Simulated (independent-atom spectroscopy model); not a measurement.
X-ray reflectivity of MoSe₂ / SiC

Calculated: specular X-ray reflectivity by Parratt recursion with Névot-Croce roughness and Henke factors; no beam divergence or background; θ is the grazing angle of incidence, not 2θ. Photon energy 10000 eV; layers from the top.

| layer | density (g/cm³) | thickness (nm) | roughness of its top (nm) |
| --- | --- | --- | --- |
| MoSe₂ | 6.12 | 37.3 | 0.92 |
| SiC | 3.21 | substrate | 0.84 |

| θ (°) | log₁₀ R |
| --- | --- |
| 0.07 | -0.01 |
| 0.09 | -0.01 |
| 0.11 | -0.01 |
| 0.13 | -0.02 |
| 0.15 | -0.02 |
| 0.17 | -0.02 |
| 0.19 | -0.03 |
| 0.21 | -0.04 |
| 0.23 | -0.05 |
| 0.25 | -0.08 |
| 0.27 | -0.29 |
| 0.29 | -0.77 |
| 0.31 | -0.92 |
| 0.33 | -1.59 |
| 0.35 | -1.23 |
| 0.37 | -1.48 |
| 0.39 | -2.14 |
| 0.41 | -1.79 |
| 0.43 | -1.76 |
| 0.45 | -2.20 |
| 0.47 | -2.58 |
| 0.49 | -2.20 |
| 0.51 | -2.21 |
| 0.53 | -2.64 |
| 0.55 | -3.03 |
| 0.57 | -2.63 |
| 0.59 | -2.58 |
| 0.61 | -2.91 |
| 0.63 | -3.46 |
| 0.65 | -3.11 |
| 0.67 | -2.94 |
| 0.69 | -3.13 |
| 0.71 | -3.70 |
| 0.73 | -3.67 |
| 0.75 | -3.33 |
| 0.77 | -3.37 |
| 0.79 | -3.78 |
| 0.81 | -4.25 |
| 0.83 | -3.82 |
| 0.85 | -3.67 |
| 0.87 | -3.89 |
| 0.89 | -4.49 |
| 0.91 | -4.43 |
| 0.93 | -4.07 |
| 0.95 | -4.09 |
| 0.97 | -4.48 |
| 0.99 | -5.06 |
| 1.01 | -4.60 |
| 1.03 | -4.40 |
| 1.05 | -4.57 |

The reflectivity stays below one half from 0.29° on. Away from its ends the grid shows 9 minima deeper than 0.02 in log₁₀ R, and log₁₀ R is -4.6 at 1.05°.
